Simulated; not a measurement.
Formation energies at 0 K from plane-wave PAW PBE, against the elements in the same set-up, with no fitted corrections:

| phase | ΔH_f (eV/atom) |
|---|---|
| Ta2Se, P4/nmm (Ta on 2c, Ta on 2c, Se on 2c) | -0.452 |
| TaSe2, P6_3/mmc (Ta on 2c, Se on 4f) | -0.822 |
| TaSe3, P2_1/m (Pearson symbol mP16) | -0.663 |

Q: Is TaSe3, P2_1/m (Pearson symbol mP16) stable against these phases and the elements?

A: The lowest competing mixture is 0.75 TaSe2 + 0.25 Se (fractions of atoms) at -0.616 eV/atom, so it lies 47 meV/atom below it and is stable within this set. The full set behind this holds at least three quarters of the ordered compounds of these elements in the selection from the Crystallography Open Database that was checked; others could change the result.

Standing as an ambient phase not checked: TaSe3, P2_1/m (Pearson symbol mP16); Ta2Se, P4/nmm (Ta on 2c, Ta on 2c, Se on 2c); TaSe2, P6_3/mmc (Ta on 2c, Se on 4f). Began spin-polarised and lost the moments: TaSe2, P6_3/mmc (Ta on 2c, Se on 4f). Weakly bound layers, chains or molecules computed without a dispersion correction, so cells and soft constants are ill determined: TaSe3, P2_1/m (Pearson symbol mP16); Ta2Se, P4/nmm (Ta on 2c, Ta on 2c, Se on 2c); TaSe2, P6_3/mmc (Ta on 2c, Se on 4f). All cells were relaxed under the symmetry of their starts (and spin orders); stability against distortions was not tested throughout. Rows with no word on spin ran without spin polarisation. Spin–orbit coupling is left out wherever it is not named.

Potentials: the earlier of the program's two PAW sets.

Formation energies count from the lowest solids of the elements computed at the same level, not from gases.
